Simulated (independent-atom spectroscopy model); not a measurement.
Ca₂FeOsO₆: electron backscattering and penetration

Material: Ca₂FeOsO₆, density 5.934 g/cm³ (from a DFT-relaxed cell). Monte Carlo simulation with 6000 electron tracks, free-atom Dirac elastic cross sections and the Joy-Luo stopping power; no straggling, secondaries or channelling.

Beam tilt 0° from the normal.

| beam (keV) | backscatter coefficient | mean exit energy / beam energy | depth holding 99 % of tracks (nm) | median deposition depth (nm) | radius holding 90 % of exits (nm) |
| --- | --- | --- | --- | --- | --- |
| 5 | 0.29 | 0.69 | 170 | 54 | 91 |
| 10 | 0.32 | 0.70 | 500 | 160 | 260 |
| 25 | 0.32 | 0.70 | 2200 | 690 | 1200 |

Run: 1.1 s of CPU time on 1 thread of Intel(R) Xeon(R) Processor @ 2.60GHz (shared host), peak memory 0.87 GiB.
